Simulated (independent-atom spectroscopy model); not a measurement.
Simulated for a thin foil from relativistic binary-encounter-Bethe cross sections with tabulated yields, Coster-Kronig feeding and branching; no absorption or detector response. Only a fixed set of main lines is modelled (Kα, Kβ; from Sc Lℓ, Lη, Lα, Lβ1-4,6,15, Lγ1-3; from Gd Mα and Mβ, which are rough), and Siegbahn partners within 80 eV are merged at their weighted mean. Lines under 0.5 % are left out. Conditions: 200 keV beam, spectrum up to 20 keV.

**Question.** Which composition gives this spectrum?

```
energy (keV)  relative intensity
       0.811                 6.2
       0.831                 1.4
       0.929                99.0
       0.949                25.4
       1.022                 5.0
       1.037                 4.9
       1.068                 1.9
       1.188               100.0
       1.219                42.3
       1.291                 5.5
       1.582                 2.1
       1.649                0.77
       1.806                52.0
       1.872                22.3
       1.943                 3.1
       8.041                94.6
       8.905                12.7
       9.876                84.0
      10.980                12.0
      14.142                30.4
      15.832                 4.8
      16.085                0.62
```

In this model the signal per atom, relative to the largest, is 0.951 for the peak at 0.929, 0.961 for the peak at 1.188, 1.00 for the peak at 1.806.

A. SrCu₂Ge₂
B. SrCu₉Ge₄
C. Sr₂Cu₂Ge₃
D. SrCuGe

**Answer.** A. Assignments: 0.811 Cu Lℓ, 0.831 Cu Lη, 0.929 Cu Lα1,2, 0.949 Cu Lβ1, 1.022 Cu Lβ3,4, 1.037 Ge Lℓ, 1.068 Ge Lη, 1.188 Ge Lα1,2, 1.219 Ge Lβ1, 1.291 Ge Lβ3,4, 1.582 Sr Lℓ, 1.649 Sr Lη, 1.806 Sr Lα1,2, 1.872 Sr Lβ1, 1.943 Sr Lβ3,4, 8.041 Cu Kα1,2, 8.905 Cu Kβ1,3, 9.876 Ge Kα1,2, 10.980 Ge Kβ1,3, 14.142 Sr Kα1,2, 15.832 Sr Kβ1,3, 16.085 Sr Kβ2. Intensity over signal per atom gives Cu 99.0/0.951 ≈ 100, Ge 100.0/0.961 ≈ 100, Sr 52.0/1.00 ≈ 52, in the ratio 2 : 2 : 1.
